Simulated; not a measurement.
## CmMn3 in the AuCu3-type structure

Computed with an electronic-structure code (plane waves, PAW, 420 eV cutoff): PBE with spin–orbit coupling, two-component spinors, Γ-centred 8×8×8 mesh, 0.05 eV Gaussian smearing; PAW files: the program's generated set soft_2.

```
CELL_PARAMETERS angstrom
4.04167 0.00000 0.00000
0.00000 4.04167 0.00000
0.00000 0.00000 4.04167
ATOMIC_POSITIONS crystal
Cm 0.00000 0.00000 0.00000
Mn 0.00000 0.50000 0.50000
Mn 0.50000 0.50000 0.00000
Mn 0.50000 0.00000 0.50000
```

The structure was built from a prototype; whether the compound forms in it isn't claimed.

Starting moments (μB, in the order of the atoms): 7.0, -3.5, -3.5, -3.5. Spin axis [001].

The run ends ferrimagnetic, with site spin moments Cm 5.59; Mn -2.91 μB.

The pressure at this geometry is -1.5 GPa.

**Question.** Which orbitals carry the states at the Fermi level, and how many states are there?

**Answer.** Within 0.1 eV of it: Mn 3d 71 %, Cm 6d 12 %, Cm 5f 10 % (shares among the projected shells; no valence p shell of Mn is among them; no valence p shell of Cm is among them). The density of states at the Fermi level is about 3.4 states/eV per cell, averaged over 0.3 eV.

Density of states (tetrahedra, averaged over 0.3 eV; states/eV per cell of 4 atoms; energy in eV from the Fermi level; projections on Löwdin-orthogonalised atomic orbitals, summed over sites):

| E | total | Mn 3d | Cm 5f j=5/2 | Cm 5f j=7/2 | Cm 6d | Mn 4s |
| --- | --- | --- | --- | --- | --- | --- |
| -5.80 | 0.3 | 0.0 | 0.0 | 0.0 | 0.0 | 0.2 |
| -5.50 | 0.4 | 0.0 | 0.0 | 0.0 | 0.0 | 0.2 |
| -5.20 | 0.5 | 0.0 | 0.0 | 0.0 | 0.0 | 0.3 |
| -4.90 | 0.7 | 0.0 | 0.0 | 0.0 | 0.1 | 0.3 |
| -4.60 | 0.9 | 0.1 | 0.0 | 0.0 | 0.1 | 0.4 |
| -4.30 | 1.4 | 0.4 | 0.0 | 0.0 | 0.3 | 0.5 |
| -4.00 | 2.2 | 0.9 | 0.0 | 0.0 | 0.5 | 0.5 |
| -3.70 | 2.9 | 1.6 | 0.0 | 0.0 | 0.6 | 0.5 |
| -3.40 | 5.2 | 3.3 | 0.1 | 0.0 | 0.9 | 0.6 |
| -3.10 | 8.5 | 4.7 | 2.0 | 0.3 | 0.9 | 0.4 |
| -2.80 | 12.1 | 4.7 | 4.7 | 1.2 | 0.9 | 0.3 |
| -2.50 | 9.8 | 3.6 | 3.0 | 1.9 | 0.7 | 0.3 |
| -2.20 | 9.8 | 4.3 | 1.9 | 2.6 | 0.6 | 0.2 |
| -1.90 | 13.6 | 9.4 | 0.5 | 2.4 | 0.7 | 0.3 |
| -1.60 | 10.7 | 8.0 | 0.2 | 1.2 | 0.8 | 0.3 |
| -1.30 | 6.8 | 4.9 | 0.2 | 0.4 | 0.9 | 0.2 |
| -1.00 | 5.5 | 3.6 | 0.1 | 0.2 | 0.9 | 0.2 |
| -0.70 | 4.8 | 3.6 | 0.1 | 0.1 | 0.7 | 0.1 |
| -0.40 | 3.9 | 2.5 | 0.1 | 0.1 | 0.6 | 0.1 |
| -0.10 | 3.2 | 2.0 | 0.2 | 0.1 | 0.4 | 0.2 |
| 0.20 | 3.4 | 2.4 | 0.2 | 0.1 | 0.3 | 0.1 |
| 0.50 | 5.2 | 4.0 | 0.2 | 0.1 | 0.3 | 0.2 |
| 0.80 | 6.2 | 4.1 | 0.9 | 0.5 | 0.4 | 0.2 |
| 1.10 | 10.9 | 5.1 | 2.6 | 2.2 | 0.4 | 0.3 |

Of the 7.11 f electrons on Cm, 3.90 have j = 5/2 and 3.21 have j = 7/2, a share of 55 % in j = 5/2. Without spin–orbit coupling the share would be 6/14 = 43 %, in the jj limit 84 %, so the shell stands 29 % of the way to jj coupling; exchange, which aligns spins across both levels, holds it back.

Without a U the 5f levels of Cm lie too near the Fermi level, so their share of the states there, and what hangs on it, is overstated. Site moments are of spin, integrated over Gaussian weights of 0.5 Å, which gives about a tenth less on f atoms than spheres do.

The open shells may stand above their lowest state.

On the Cm 5f shell the spin moment is 6.08 μB and the orbital moment 0.13 μB, parallel to it, 6.21 μB net (projected on atomic orbitals, along the moments' axis).

Time and hardware: of two timed runs behind this (inputs of 4 atoms), the shorter took 82 s of wall time and the longer 3.5 min, on 2 threads (processor not recorded). Of these: PBE single point with spin-orbit coupling, 3.5 min. Launch command: `dft run input.yaml --threads 2 --pin off --max-ram 2662MiB --backend cpu --events-out ev --progress --plain --runs-dir out`. The program was a development build.
